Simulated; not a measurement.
## HfMo2C2O2 as a free-standing sheet: computed properties

HfMo₂C₂O₂:
```
CELL_PARAMETERS angstrom
      2.99564     0.00000     0.00000
     -1.49782     2.59430     0.00000
      0.00000     0.00000    42.00000
ATOMIC_POSITIONS crystal
  O  0.66667 0.33333 0.40817
  Mo 0.33333 0.66667 0.43598
  C  0.66667 0.33333 0.46631
  Hf 0.00000 0.00000 0.50000
  C  0.33333 0.66667 0.53369
  Mo 0.66667 0.33333 0.56402
  O  0.33333 0.66667 0.59183
```
The layer is periodic in x and y and isolated along z.

Method: r²SCAN+D4 in a plane-wave PAW code. Lattice and atoms are relaxed at this level; other levels are named.

Structure:

| Quantity | Result |
|---|---|
| In-plane lattice | a = 2.996 Å |
| Distance between the outermost nuclei | 7.71 Å |

Electronic structure:

| Item | Value |
|---|---|
| Electronic character | no gap, with almost no states at the Fermi level |
| Work function | 6.62 eV |
| Gap with spin–orbit coupling | about 0.15 eV on the mesh and path |

Space group P-3m1 (ordered double-metal MXene-type). The layer was typed in or built on a layer type; whether it exists free-standing was not checked. The cell was relaxed with r²SCAN+D4 under the symmetry of its start; its stability against distortions is not shown here. No spin polarisation was allowed. No Hubbard U is applied. A small band overlap can be real or an error of a semilocal functional. Spin–orbit coupling is left out wherever it is not named.

Potentials: the later of the program's two PAW sets.
